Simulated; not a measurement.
## How far is this CrGe₄Mo from the hull?

Method: DFT PBE, scalar-relativistic, plane waves, PAW. Settings: cutoff 420 eV, Γ-centred meshes spaced at most about 0.3 Å⁻¹, and about 0.25 Å⁻¹ or finer for metals (2π included), Gaussian smearing. No spin polarisation.

The zero of energy is the elements' standard structures at the same level; no fitted shifts are applied.

Temperature and zero-point effects are left out. A magnetic state wasn't ruled out in cells without spin, among them CrGe4Mo P4/mmm.

The competitors are the elements and 8 reference phases of this chemical system (from databases or known types: Cr3Ge, Cr3Mo, Cr5Ge3, CrGe, CrMo, Ge2Mo, Ge3Mo5, GeMo3), relaxed at the same level; other known phases may be missing.

The candidate was reached from: Cr/Mo ordered on a cell of Ge2Mo.

```
Cr Ge Mo
1.0
     3.29024    0.00000    0.00000
     0.00000    3.29024    0.00000
     0.00000    0.00000    8.17006
Cr Ge Mo
1 4 1
Direct
  0.00000 0.00000 0.00000
  0.00000 0.00000 0.66612
  0.50000 0.50000 0.15628
  0.00000 0.00000 0.33388
  0.50000 0.50000 0.84372
  0.50000 0.50000 0.50000
```

Question: Is it stable, and against what?

Answer: Not stable. Its formation energy is -0.030 eV/atom. The lowest competing mixture at this composition is this:

```csv
phase,space group,source,share of atoms,ΔE_f (eV/atom)
Ge,-,element,0.2778,-0.0032
Cr3Ge,Pm-3n (No. 223),Materials Project,0.2222,-0.110
Ge2Mo,Pnma (No. 62),COD,0.5000,-0.162
```

The lowest database cell of Ge (-0.0032) lies slightly below the reference, hence the non-zero entry.

The mixture lies at -0.106 eV/atom, and the candidate lies 76 meV/atom above it. The candidate matches no cell in the subsets of the Crystallography Open Database and the Materials Project at hand. It is metastable at best. Checks: no imaginary mode on a 2×2×1 q mesh. It holds Ge–Ge pairs (shortest 2.55 Å).
